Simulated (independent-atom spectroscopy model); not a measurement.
Monte Carlo simulation with 6000 electron tracks, free-atom Dirac elastic cross sections and the Joy-Luo stopping power; no straggling, secondaries or channelling. Densities come from database cells, mostly DFT-relaxed, and some compounds are hypothetical. Beam energy 3 keV, normal incidence.

**Question.** Order these materials by depth holding 99 % of tracks (nm), smallest first.
A. AgI₂ (5.146 g/cm³)
B. Ho₅Sb₃ (9.185 g/cm³)
C. MgVFeP₄O₁₄ (2.881 g/cm³)
D. Te₄O₉ (5.845 g/cm³)

**Answer.** B (67), D (85), A (110), C (130).

Time and hardware: 4 timed runs behind this (inputs of 3 to 26 atoms) took 0.44 to 2.2 s of wall time each, on one thread of Intel Xeon at 2.6 GHz (Ice Lake). The hosts were shared with other jobs, which can slow a run.
